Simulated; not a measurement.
CdF$_{2}$ (fluorite, Fm-3m) at seven volumes, plane-wave PAW r²SCAN, scaled uniformly. One row is withheld.

```csv
V (Å³/atom),P (GPa),gap on the k-mesh (eV)
11.865,13.35,4.17
12.256,8.11,4.05
12.647,3.70,3.94
13.038,0.00,3.82
13.429,?,?
13.820,-5.73,3.61
14.212,-7.92,3.50
```

Task: Fit the shown pressures and predict the withheld one.

Result: P = (3/2)B₀(x^(7/2) − x^(5/2))[1 + (3/4)(B′ − 4)(x − 1)] with x = (V₀/V)^(2/3). Least squares on the six rows gives V₀ = 13.038 Å³/atom, B₀ = 113 GPa, B′ = 4.79. At V = 13.429, x = 0.9805 and P = -3.11 GPa. The run itself gave -3.11 GPa.

Task: Do the same for the gap.

Result: A parabola in y = ln(V/V₀) gives E_g = 3.82 + (-3.7)y + (0)y² eV; at y = 0.0295 that is 3.71 eV. The run gave 3.71 eV.

The r²SCAN relaxation kept the symmetry of its start; phonons on a q-mesh show no instability. Spin–orbit coupling is left out wherever it is not named.

Potentials: the later of the program's two PAW sets.
